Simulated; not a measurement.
A relaxation computed with an electronic-structure code, from input to last step.

```yaml
crystal:
  lattice:
    - [-2.8980787325, 2.8980787325, 5.7109488652]
    - [2.8980787325, -2.8980787325, 5.7109488652]
    - [2.8980787325, 2.8980787325, -5.7109488652]
  atoms:
    - { symbol: K, position: [0.5, 0.5, 0.0] }
    - { symbol: K, position: [0.25, 0.75, 0.5] }
    - { symbol: Sc, position: [0.0, 0.0, 0.0] }
    - { symbol: Sc, position: [0.75, 0.25, 0.5] }
    - { symbol: S, position: [0.375, 0.3824, 0.5074] }
    - { symbol: S, position: [0.6176, 0.125, 0.9926] }
    - { symbol: S, position: [0.875, 0.8676, 0.4926] }
    - { symbol: S, position: [0.1324, 0.625, 0.0074] }
basis:
  ecutwfc: 420
kpoints:
  mp_grid: { grid: [4, 4, 4] }
hamiltonian:
  xc: pbe
scf:
  occupations: { method: gaussian, width: 0.1 }
  lower_state_search: "off"
output:
  forces: true
  stress: true
  eigenvalues: true
relax:
  adjacent_minimum: "off"
  f_tol: 0.04
  max_steps: 70
  cell: { stress_tol: 0.4 }
```

```bash
dft run input.yaml --threads 1 --pin off --max-ram 2560MiB --backend cpu --events-out ev --progress --plain --runs-dir out
```

These are results of DFT PBE, scalar-relativistic, plane waves, PAW, not measurements.

Of 9 frames 9 are shown, positions in Å and forces in eV/Å; the SCF threshold varies from step to step. Steps run on the plane waves of an earlier cell, with a Pulay correction in the pressure. The basis is chosen afresh for the last frame, the zero of the energies, and at times for earlier ones too; energy and pressure step there, also at an unchanged geometry. Here that happened at step 9 (-6 meV/atom, 0.3 GPa); the frames before carry an error of that size.

```xyz
8
Lattice="-2.8981 2.8981 5.7109 2.8981 -2.8981 5.7109 2.8981 2.8981 -5.7109" Properties=species:S:1:pos:R:3:forces:R:3 pbc="T T T" step=1 free_energy_over_end_meV_per_atom=771.25 pressure_GPa=13.90
K     0.0000    0.0000    5.7109    0.0000    0.0000    0.0000
K     2.8981    0.0000    2.8555    0.0000    0.0000    0.0000
Sc    0.0000    0.0000    0.0000    0.0000    0.0000    0.0000
Sc    0.0000    2.8981    2.8555    0.0000    0.0000    0.0000
S     1.4919    1.4490    1.4277   -4.1541    0.0000    0.0000
S     1.4490    4.3042   -1.4277    0.0000    4.1541    0.0000
S     1.4061    1.4490    7.1387    4.1541    0.0000    0.0000
S     1.4490   -1.4061    4.2832    0.0000   -4.1541    0.0000
8
Lattice="-2.9751 2.9751 5.8552 2.9751 -2.9751 5.8552 2.9751 2.9751 -5.8552" Properties=species:S:1:pos:R:3:forces:R:3 pbc="T T T" step=2 free_energy_over_end_meV_per_atom=334.98 pressure_GPa=7.86
K     0.0000    0.0000    5.8552    0.0000    0.0000    0.0000
K     2.9751    0.0000    2.9276    0.0000    0.0000    0.0000
Sc    0.0000    0.0000    0.0000    0.0000    0.0000    0.0000
Sc    0.0000    2.9751    2.9276    0.0000    0.0000    0.0000
S     1.3318    1.4875    1.4638   -2.1800    0.0000    0.0000
S     1.4875    4.6184   -1.4638    0.0000    2.1800    0.0000
S     1.6433    1.4875    7.3190    2.1800    0.0000    0.0000
S     1.4875   -1.6433    4.3914    0.0000   -2.1800    0.0000
8
Lattice="-3.1122 3.1122 5.8612 3.1122 -3.1122 5.8612 3.1122 3.1122 -5.8612" Properties=species:S:1:pos:R:3:forces:R:3 pbc="T T T" step=3 free_energy_over_end_meV_per_atom=95.44 pressure_GPa=3.59
K     0.0000    0.0000    5.8612    0.0000    0.0000    0.0000
K     3.1122    0.0000    2.9306    0.0000    0.0000    0.0000
Sc    0.0000    0.0000    0.0000    0.0000    0.0000    0.0000
Sc    0.0000    3.1122    2.9306    0.0000    0.0000    0.0000
S     1.1838    1.5561    1.4653   -0.7057    0.0000    0.0000
S     1.5561    5.0406   -1.4653    0.0000    0.7057    0.0000
S     1.9284    1.5561    7.3265    0.7057    0.0000    0.0000
S     1.5561   -1.9284    4.3959    0.0000   -0.7057    0.0000
8
Lattice="-3.2528 3.2528 5.8106 3.2528 -3.2528 5.8106 3.2528 3.2528 -5.8106" Properties=species:S:1:pos:R:3:forces:R:3 pbc="T T T" step=4 free_energy_over_end_meV_per_atom=27.67 pressure_GPa=0.65
K     0.0000    0.0000    5.8106    0.0000    0.0000    0.0000
K     3.2528    0.0000    2.9053    0.0000    0.0000    0.0000
Sc    0.0000    0.0000    0.0000    0.0000    0.0000    0.0000
Sc    0.0000    3.2528    2.9053    0.0000    0.0000    0.0000
S     1.1293    1.6264    1.4527   -0.3014    0.0000    0.0000
S     1.6264    5.3763   -1.4527    0.0000    0.3014    0.0000
S     2.1235    1.6264    7.2633    0.3014    0.0000    0.0000
S     1.6264   -2.1235    4.3580    0.0000   -0.3014    0.0000
8
Lattice="-3.3400 3.3400 5.6247 3.3400 -3.3400 5.6247 3.3400 3.3400 -5.6247" Properties=species:S:1:pos:R:3:forces:R:3 pbc="T T T" step=5 free_energy_over_end_meV_per_atom=12.99 pressure_GPa=0.70
K     0.0000    0.0000    5.6247    0.0000    0.0000    0.0000
K     3.3400    0.0000    2.8124    0.0000    0.0000    0.0000
Sc    0.0000    0.0000    0.0000    0.0000    0.0000    0.0000
Sc    0.0000    3.3400    2.8124    0.0000    0.0000    0.0000
S     1.0617    1.6700    1.4062    0.1428    0.0000    0.0000
S     1.6700    5.6182   -1.4062    0.0000   -0.1428    0.0000
S     2.2783    1.6700    7.0309   -0.1428    0.0000    0.0000
S     1.6700   -2.2783    4.2186    0.0000    0.1428    0.0000
8
Lattice="-3.3761 3.3761 5.5098 3.3761 -3.3761 5.5098 3.3761 3.3761 -5.5098" Properties=species:S:1:pos:R:3:forces:R:3 pbc="T T T" step=6 free_energy_over_end_meV_per_atom=9.55 pressure_GPa=0.38
K     0.0000    0.0000    5.5098    0.0000    0.0000    0.0000
K     3.3761    0.0000    2.7549    0.0000    0.0000    0.0000
Sc    0.0000    0.0000    0.0000    0.0000    0.0000    0.0000
Sc    0.0000    3.3761    2.7549    0.0000    0.0000    0.0000
S     1.0836    1.6881    1.3775    0.0944    0.0000    0.0000
S     1.6881    5.6686   -1.3775    0.0000   -0.0944    0.0000
S     2.2925    1.6881    6.8873   -0.0944    0.0000    0.0000
S     1.6881   -2.2925    4.1324    0.0000    0.0944    0.0000
8
Lattice="-3.4210 3.4210 5.3178 3.4210 -3.4210 5.3178 3.4210 3.4210 -5.3178" Properties=species:S:1:pos:R:3:forces:R:3 pbc="T T T" step=7 free_energy_over_end_meV_per_atom=6.75 pressure_GPa=0.16
K     0.0000    0.0000    5.3178    0.0000    0.0000    0.0000
K     3.4210    0.0000    2.6589    0.0000    0.0000    0.0000
Sc    0.0000    0.0000    0.0000    0.0000    0.0000    0.0000
Sc    0.0000    3.4210    2.6589    0.0000    0.0000    0.0000
S     1.1197    1.7105    1.3294    0.0301    0.0000    0.0000
S     1.7105    5.7224   -1.3294    0.0000   -0.0301    0.0000
S     2.3013    1.7105    6.6472   -0.0301    0.0000    0.0000
S     1.7105   -2.3013    3.9883    0.0000    0.0301    0.0000
8
Lattice="-3.4606 3.4606 5.1539 3.4606 -3.4606 5.1539 3.4606 3.4606 -5.1539" Properties=species:S:1:pos:R:3:forces:R:3 pbc="T T T" step=8 free_energy_over_end_meV_per_atom=6.09 pressure_GPa=-0.06
K     0.0000    0.0000    5.1539    0.0000    0.0000    0.0000
K     3.4606    0.0000    2.5769    0.0000    0.0000    0.0000
Sc    0.0000    0.0000    0.0000    0.0000    0.0000    0.0000
Sc    0.0000    3.4606    2.5769    0.0000    0.0000    0.0000
S     1.1459    1.7303    1.2885   -0.0088    0.0000    0.0000
S     1.7303    5.7753   -1.2885    0.0000    0.0088    0.0000
S     2.3147    1.7303    6.4424    0.0088    0.0000    0.0000
S     1.7303   -2.3147    3.8654    0.0000   -0.0088    0.0000
8
Lattice="-3.4606 3.4606 5.1539 3.4606 -3.4606 5.1539 3.4606 3.4606 -5.1539" Properties=species:S:1:pos:R:3:forces:R:3 pbc="T T T" step=9 free_energy_over_end_meV_per_atom=0.00 pressure_GPa=0.26
K     0.0000    0.0000    5.1539    0.0000    0.0000    0.0000
K     3.4606    0.0000    2.5769    0.0000    0.0000    0.0000
Sc    0.0000    0.0000    0.0000    0.0000    0.0000    0.0000
Sc    0.0000    3.4606    2.5769    0.0000    0.0000    0.0000
S     1.1459    1.7303    1.2885   -0.0087    0.0000    0.0000
S     1.7303    5.7753   -1.2885    0.0000    0.0087    0.0000
S     2.3147    1.7303    6.4424    0.0087    0.0000    0.0000
S     1.7303   -2.3147    3.8654    0.0000   -0.0087    0.0000
```

The start puts this composition into another compound's structure type, which needn't suit it. At the end the space group is I-42d (tolerance 0.05 Å).


The k mesh is coarse.

Run time: a run of the PBE cell relaxation behind this (8 atoms in its input) took 94 s on one thread of Arm Neoverse V1, with a peak memory of 0.47 GiB. The host was shared with other jobs. The program was a development build.
